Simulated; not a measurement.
Structure search for InGaO

Level of theory: DFT PBE, scalar-relativistic, plane waves, PAW. All cells share a 420 eV cutoff and Γ-centred k meshes spaced at most about 0.3 Å⁻¹ (about 0.25 or finer for metals, 2π included). No spin polarisation.

Formation energies are uncorrected and refer to the elements' standard structures at the same level (O₂ as a molecule).

Temperature and zero-point effects are left out. Only the structures computed here compete, so a lower one can exist. No dispersion correction is applied, so the spacing and binding between layers, chains or molecules are poorly described (P-3m1, P3m1, R3m), and this can change margins and order among such cells.

Invented guesses were relaxed alike, and ends that match in structure were merged. ΔE counts from the first row. Coordination counts O atoms around Ga and In (those within 1.25 times the shortest such distance or 1.15 times the sum of covalent radii; a plus sign parts nearer from farther groups; the shortest distance is added where it is long for a bond). The ends were matched against large subsets of the Crystallography Open Database and the Materials Project, so a missing match doesn't prove that a structure is unreported.

```json
{"#": "1", "reached from": "a cell proposed by chemical analogy", "type and space group": "P-3m1 (No. 164)", "atoms": "6", "Å³/atom": "20.6", "coordination": "In 3 from 4.2 Å, Ga 3", "ΔE (meV/atom)": "0", "gap on mesh (eV)": "0.00", "in databases": "no match"}
{"#": "2", "reached from": "a cell proposed by chemical analogy", "type and space group": "P3m1 (No. 156)", "atoms": "3", "Å³/atom": "19.9", "coordination": "In 6 from 3.9 Å, Ga 3", "ΔE (meV/atom)": "129", "gap on mesh (eV)": "0.00", "in databases": "no match"}
{"#": "3", "reached from": "a cell proposed by chemical analogy", "type and space group": "R3m (No. 160)", "atoms": "3", "Å³/atom": "19.3", "coordination": "In 1+3 from 3.4 Å, Ga 3", "ΔE (meV/atom)": "141", "gap on mesh (eV)": "0.00", "in databases": "no match"}
```

The lowest: Space group P-3m1 (No. 164), trigonal, a = 3.143 Å, c = 14.448 Å. In is surrounded by 6 In at 3.14 Å and 3 In at 3.47 Å; Ga is surrounded by 3 O at 1.96 Å and 1 Ga at 2.52 Å; around O lie 3 Ga at 1.96 Å. Its energy over the elements is −0.90 eV/atom. It lies below the elements, which doesn't yet make it stable against other compounds or structures. An observed structure of this formula, if there is one, may be missing.

```cif
data_structure
_symmetry_space_group_name_H-M 'P 1'
_symmetry_Int_Tables_number 1
_cell_length_a 3.1432
_cell_length_b 3.1432
_cell_length_c 14.4479
_cell_angle_alpha 90.000
_cell_angle_beta 90.000
_cell_angle_gamma 120.000
_cell_volume 123.62
loop_
_atom_site_label
_atom_site_type_symbol
_atom_site_fract_x
_atom_site_fract_y
_atom_site_fract_z
_atom_site_occupancy
In1 In 0.33333 0.66667 0.60223 1
In2 In 0.66667 0.33333 0.39777 1
Ga1 Ga 0.00000 0.00000 0.08712 1
Ga2 Ga 0.00000 0.00000 0.91288 1
O1 O 0.33333 0.66667 0.13747 1
O2 O 0.66667 0.33333 0.86253 1
```

The second: Space group P3m1 (No. 156), trigonal, a = 3.132 Å, c = 7.017 Å. In is surrounded by 6 In at 3.13 Å and 3 Ga at 3.19 Å; around Ga lie 3 O at 1.96 Å, 6 Ga at 3.13 Å and 3 In at 3.19 Å; around O lie 3 Ga at 1.96 Å. Counting O atoms around Ga and In, the first has In 3 from 4.2 Å, Ga 3 and the second has In 6 from 3.9 Å, Ga 3. Cells relaxed within their symmetry can be saddle points. Some structure types and database cells were kept out of the candidates from the start, so a known form may be missing.
